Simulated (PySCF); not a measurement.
## C2H5O+ (SMILES CC=[OH+]): properties at several levels of theory

**Molecular properties.** Highest occupied level: -15.76 eV (PBE/def2-TZVPD, PySCF) [1]. Highest occupied level: -17.45 eV (PBE0/def2-TZVPD, PySCF) [1]. Mean static polarisability: 26.9 bohr³ (PBE/def2-TZVPD, PySCF) [1]. Mean static polarisability: 26.0 bohr³ (PBE0/def2-TZVPD, PySCF) [1]. Orbital gap: 5.86 eV (PBE/def2-TZVPD, PySCF) [1]. Orbital gap: 8.72 eV (PBE0/def2-TZVPD, PySCF) [1].

[1] gas phase, geometry B3LYP-D3(BJ)/def2-TZVP.

Levels differ between rows, so values are not all on one footing.
